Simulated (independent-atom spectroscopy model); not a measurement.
## Microprobe k-ratios of Eu₂Si₃Pd

Material: Eu₂Si₃Pd, density 6.289 g/cm³ (from a cell in the Crystallography Open Database). k-ratios are calculated against notional pure-element standards by Monte Carlo with 8000 tracks; absorption is included, secondary fluorescence is not, and H to Be give no line.

Input settings:

```yaml
task: "epma"
elements: ["Eu", "Si", "Pd"]
counts: [2, 3, 1]
density: 6.289   # g/cm^3
beam_energy: 20.0   # keV
take_off_angle: 52.5   # deg
```

Beam 20 keV at normal incidence, take-off angle 52.5°.

| line | mass share (%) | k-ratio | k / mass fraction | escaping fraction | mean depth (nm) |
| --- | --- | --- | --- | --- | --- |
| Eu Lα | 61.5 | 0.566 | 0.92 | 0.93 | 370 |
| Si Kα | 17.0 | 0.0983 | 0.58 | 0.42 | 450 |
| Pd Lα | 21.5 | 0.176 | 0.82 | 0.69 | 430 |

Run: 0.67 s of CPU time on 1 thread of Intel(R) Xeon(R) Processor @ 2.60GHz (shared host), peak memory 0.87 GiB. The time includes the standards where they had not yet been cached.
